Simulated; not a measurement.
In$_{2}$TeO$_{2}$ in space group P-3m1 (No. 164; In on 2d, Te on 1b, O on 2d) at seven volumes, PBEsol (plane waves, PAW), shape and atoms relaxed at each. One row is withheld.

```tsv
V (Å³/atom)	P (GPa)
15.865	11.56
16.388	6.96
16.911	?
17.434	0.00
17.957	-2.67
18.480	-4.88
19.003	-6.59
```

Fit the shown pressures and predict the withheld one.

Third-order Birch–Murnaghan: P = (3/2)B₀(x^(7/2) − x^(5/2))[1 + (3/4)(B′ − 4)(x − 1)] with x = (V₀/V)^(2/3). Least squares on the six rows gives V₀ = 17.428 Å³/atom, B₀ = 96.12 GPa, B′ = 5.26. At V = 16.911, x = 1.0203 and P = 3.13 GPa. The run itself gave 3.11 GPa.

The start of the workflow was typed in or built on a structure type; neither database checked (COD, Materials Project) lists it. Whether it is the stable phase at ambient conditions was not checked. Symmetry was held in the PBEsol relaxation; whether a distortion lowers the energy is not shown. Scalar-relativistic: spin–orbit coupling is off unless named, which matters more the heavier the elements.

Potentials: the earlier of the program's two PAW sets. The files were generated under PBE; for other functionals the program regenerates the frozen cores, and for LDA and PBEsol the local potential too.
